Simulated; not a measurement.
A starting guess for ZrTa:

```
CELL_PARAMETERS angstrom
      4.96307     0.00000     0.00000
      0.00000     3.28510     0.00000
      0.00000     0.00000     5.06618
ATOMIC_POSITIONS crystal
  Ta 0.25000 0.00000 0.81200
  Ta 0.75000 0.00000 0.18800
  Zr 0.25000 0.50000 0.31300
  Zr 0.75000 0.50000 0.68700
```

Q: What pressure and largest force component does PBEsol (plane waves, PAW) find here?

A: -5.0 GPa and 1.16 eV/Å.

Q: Cell and atoms are relaxed under the start's symmetry. What changes?

A: The volume shrinks by 3.6 % and the energy changes by -93 meV/atom; space group Pmma. Structure at the end of this first relaxation, on a coarse k-mesh:
```
CELL_PARAMETERS angstrom
      4.64997     0.00000     0.00000
      0.00000     3.50034     0.00000
      0.00000     0.00000     4.89250
ATOMIC_POSITIONS crystal
  Ta 0.25000 0.00000 0.80629
  Ta 0.75000 0.00000 0.19371
  Zr 0.25000 0.50000 0.27660
  Zr 0.75000 0.50000 0.72340
```

The start of the workflow was typed in or built on a structure type; neither database checked (COD, Materials Project) lists it. Its standing as an ambient phase is unchecked. The PBEsol relaxation kept the symmetry of its start; its stability against distortions is not shown here. No spin polarisation was allowed. Its formation energy is positive at this level, so the cell may be metastable or incomplete. Spin–orbit coupling is left out wherever it is not named.

Potentials: the earlier of the program's two PAW sets. The files were generated under PBE; for other functionals the program regenerates the frozen cores, and for LDA and PBEsol the local potential too.
